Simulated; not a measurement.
BaS, in the lowest of the structures calculated here: Fm-3m (No. 225), cF8, rock salt type; a = b = c = 6.332 Å, α = β = γ = 90.00°; Ba 4a (0.000, 0.000, 0.000); S 4b (0.500, 0.500, 0.500). Computed with PBEsol (plane waves to 420 eV, PAW, scalar-relativistic). Element references, the lowest calculated here: S (Fddd), Ba (Im-3m).

What formation energy of this Fm-3m form of BaS from the elements does PBEsol give?

-2.15 eV/atom.

Static energies, no anion corrections, no zero-point energy. Values are rounded to 0.01 eV/atom. The compounds carry no spin polarisation.
